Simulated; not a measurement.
Monolayer TaAs₄Si₂ (MA2Z4 (prismatic core, outer Z over the empty site)-type, P-6m2 in the vacuum cell, 7 atoms) is relaxed with r²SCAN+D4 in a plane-wave PAW code. What in-plane lattice and thickness result?

a = 3.659 Å; 9.82 Å between the outermost nuclei.

Electronic character: metallic. Work function: 4.95 eV. Magnetic order: ferromagnetic. Net moment: 0.11 μB per atom.

The layer was typed in or built on a layer type; whether it exists free-standing was not checked. The cell was relaxed with r²SCAN+D4 under the symmetry of its start; whether a distortion lowers the energy is not shown. Magnetic state: ferromagnetic, the only order run, not a proven ground state. The cell computed holds one magnetic atom, so no antiferromagnetic order was within reach. Other orbital occupations within this spin state were not tried. Spin–orbit coupling is left out wherever it is not named.

Potentials: the later of the program's two PAW sets.
